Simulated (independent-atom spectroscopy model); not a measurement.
Ion backscattering of Ti₂SiNi₃

Material: Ti₂SiNi₃, density 6.659 g/cm³ (from a DFT-relaxed cell). Simulated ion backscattering from a thin film (Rutherford cross sections with L'Ecuyer screening, mean atomic weights, no energy loss or resonances); ideal resolution, and atoms about as light as the ion give no peak.

Conditions: 2 MeV ⁴He ions, scattering angle 160°.

```csv
energy (keV),assignment,relative intensity,kinematic factor,cross section (b/sr)
1146,Si,8.1,0.5731,0.259
1445,Ti,41.0,0.7224,0.656
1534,Ni,100.0,0.7672,1.07
```
